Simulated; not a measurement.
# HfTi2S5: a first pass over candidate cells

Method: DFT PBE, scalar-relativistic, plane waves, PAW. The screen uses 420 eV, coarse Γ-centred meshes (up to 0.6 Å⁻¹ on the start cell), Gaussian smearing of 0.15 eV, tolerances of 0.08 eV/Å and 0.8 GPa and 16 steps at most, with the symmetry of each start kept. Magnetic atoms start with parallel moments. Energies are free energies per atom, good to about 0.1 eV/atom between metallic cells, end volumes are rough, and groups of ends are read at 0.1 Å.

The candidates are structure types from databases with the species swapped, cells proposed by chemical analogy and random cells on Wyckoff sites, with guessed sizes. Not shown: 5 further candidates, unfinished, in doubt or set aside.

```csv
#,made from,sites,V start (Å³/atom)
1,random sites (R-3m),"Hf 3b; Ti 6c; S 9d, 6c",22.5
2,proposed by analogy (P-3m1),"Hf 1b; Ti 2d; S 2d, 2d, 1a",19.8
3,random sites (F-43m),"Hf 4a; Ti 4d, 4b; S 16e, 4c",20.1
4,random sites (I4/mmm),"Hf 2a; Ti 4e; S 8h, 2b",25.3
5,random sites (P6/mmm),"Hf 1a; Ti 2e; S 2d, 1b, 2c",22.5
6,random sites (R-3m),"Hf 3b; Ti 6c; S 9e, 6c",23.0
7,random sites (F-43m),"Hf 4d; Ti 4a, 4c; S 4b, 16e",21.3
8,random sites (I4/mmm),"Hf 2b; Ti 4d; S 2a, 8i",24.8
9,random sites (P6/mmm),"Hf 1a; Ti 2d; S 2e, 3g",20.2
10,random sites (P6/mmm),"Hf 1a; Ti 2d; S 4h, 1b",22.3
11,random sites (P4/mmm),"Hf 1d; Ti 1a, 1c; S 4i, 1b",24.3
12,random sites (P-62m),"Hf 1a; Ti 2c; S 3g, 2e",25.3
13,random sites (F-43m),"Hf 4b; Ti 4a, 4c; S 4d, 16e",21.3
14,proposed by analogy (P3m1),"Hf 1a; Ti 1b, 1c; S 1c, 1a, 1a, 1c, 1b",19.8
```

Q: Which candidates end lowest after the short relaxation, and how do the others rank?

A: The lowest end has space group P-3m1 (No. 164) and 21.4 Å³/atom; only candidate 2 reaches it. The lowest start before relaxing, candidate 2, is that one. 1 other end lies within 0.1 eV/atom of it, so the top isn't resolved yet.

```
 #  E start (eV/atom)  E end (eV/atom)  end group  V end (Å³/atom)       finished  same end as
 2               0.03             0.00      P-3m1             21.4            yes            -
14               0.11             0.06       P3m1             21.0            yes            -
11               2.00             0.63     P4/mmm             15.8            yes            -
 6               3.07             0.85       R-3m             23.1  stopped early            -
 1               3.38             0.93       R-3m             22.7            yes            -
10               1.64             1.09     P6/mmm             17.4            yes            -
 8               2.13             1.10     I4/mmm             32.5  stopped early            -
 9               7.30             1.36     P6/mmm             47.4            yes            -
 3               3.79             1.38      F-43m             36.9            yes            -
13               2.75             1.58      F-43m             33.1            yes            -
 4               3.88             1.90     I4/mmm             29.8            yes            -
 5               2.35             1.92     P6/mmm             24.1            yes            -
12               2.52             2.06      P-62m             25.4  stopped early            -
 7               3.43             2.52      F-43m             32.8            yes            -
```

Energies count from the lowest end; groups are read at 0.1 Å. Cells stopped early, at the step cap or the time limit, are upper bounds. Ends are matched loosely, so a merged end can be a slightly distorted copy, and ends listed apart can be strained forms of one structure.

Weakly bound directions are ill-defined at this level, which has no dispersion term (P-3m1, P3m1), and this can change margins and order among such cells. These runs have no spin–orbit coupling, which can matter for Hf. The starting moments died out in most of the four lowest ends; another start or a finer mesh might hold them. The runs shown took about 24 CPU minutes on Intel(R) Xeon(R) Platinum 8488C (Sapphire Rapids), a shared host. Some structure types and database cells were kept out of the candidates from the start, so a known form may be missing.
